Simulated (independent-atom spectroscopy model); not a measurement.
k-ratios are calculated against notional pure-element standards by Monte Carlo with 8000 tracks; absorption is included, secondary fluorescence is not, and H to Be give no line.

Task: At 15 keV and take-off angle 40° a compound of density 4.67 g/cm³ gives the k-ratios Ba Lα 0.327, Sn Lα 0.301, S Kα 0.268. It holds only these elements. What is its simplest formula?

Result: The composition follows by iterating the matrix correction: BaSnS₃, with mass fractions Ba 39.0 %, Sn 33.7 %, S 27.3 %. The matrix corrections, mass fraction over k-ratio, are Ba 1.19, Sn 1.12, S 1.02; the escaping fractions of the generated X-rays are Ba 0.87, Sn 0.86, S 0.76.

Run: 0.80 s of CPU time on 1 thread of Intel(R) Xeon(R) Processor @ 2.60GHz (shared host), peak memory 0.87 GiB. The time includes the standards where they had not yet been cached.
